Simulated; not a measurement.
Formation energies at 0 K from PBEsol (plane waves, PAW), against the elements in the same set-up, with no fitted corrections:

```json
[
 {"phase": "ScAg4, I4/m (Ag on 8h, Sc on 2a)", "ΔH_f (eV/atom)": "-0.239"},
 {"phase": "ScAg, CsCl type", "ΔH_f (eV/atom)": "-0.310"},
 {"phase": "ScAg3, Cu3Au type", "ΔH_f (eV/atom)": "-0.108"}
]
```

Task: Is ScAg3, Cu3Au type stable against these phases and the elements?

Result: The lowest competing mixture is 0.83 ScAg4 + 0.17 ScAg (fractions of atoms) at -0.251 eV/atom, so it lies 143 meV/atom above it and would decompose. The full set behind this holds at least three quarters of the ordered compounds of these elements in the selection from the Crystallography Open Database that was checked; others could change the result.

Typed or built starts, not in the databases checked: ScAg3, Cu3Au type. Standing as an ambient phase not checked: ScAg4, I4/m (Ag on 8h, Sc on 2a); ScAg, CsCl type. All cells were relaxed under the symmetry of their starts (and spin orders); stability against distortions was not tested throughout. Rows with no word on spin ran without spin polarisation. Scalar-relativistic: spin–orbit coupling is off unless named, which matters more the heavier the elements.

Potentials: the later of the program's two PAW sets.

Formation energies count from the lowest solids of the elements computed at the same level, not from gases.
